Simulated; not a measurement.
V2GeC:
```cif
data_C2Ge2V4
_chemical_formula_sum 'V4 Ge2 C2'
_space_group_name_H-M_alt 'P63/mmc'
_space_group_IT_number 194
_space_group_name_Hall '-P 6c 2c'
_cell_length_a 2.97086
_cell_length_b 2.97086
_cell_length_c 12.07793
_cell_angle_alpha 90.000
_cell_angle_beta 90.000
_cell_angle_gamma 120.000
loop_
_atom_site_label
_atom_site_type_symbol
_atom_site_symmetry_multiplicity
_atom_site_Wyckoff_symbol
_atom_site_fract_x
_atom_site_fract_y
_atom_site_fract_z
_atom_site_occupancy
V1 V 4 f 0.33333 0.66667 0.08798 1
Ge1 Ge 2 d 0.66667 0.33333 0.25000 1
C1 C 2 a 0.00000 0.00000 0.00000 1
```

Relaxed at zero pressure with plane-wave PAW PBEsol.

### Question
The volume is lowered by 6 % and shape and atoms relax at that volume. What pressure results, and how do the axes share the change?

### Answer
14.1 GPa; a -2.1 %, b -2.1 %, c -1.8 %; the energy rises by 29 meV/atom.

### Question
Give the new structure.

### Answer

Space group P6₃/mmc (No. 194); a = 2.907 Å, b = 2.907 Å, c = 11.855 Å, α = 90.00°, β = 90.00°, γ = 120.00°

```csv
atom,site,symmetry,x,y,z
V,4f,3m.,0.3333,0.6667,0.0902
Ge,2d,-6m2,0.6667,0.3333,0.2500
C,2a,-3m.,0.0000,0.0000,0.0000
```

The phase is kept; no other phase was compared at this pressure.

Space group P6_3/mmc. The workflow started from a Materials Project entry (that database holds measured and hypothetical structures alike); the Crystallography Open Database copy checked does not list it. Its standing as an ambient phase is unchecked. Symmetry was held in the PBEsol relaxation; of distortions, only those at the zone centre were tested. The run is not spin-polarised.

Potentials: the later of the program's two PAW sets.
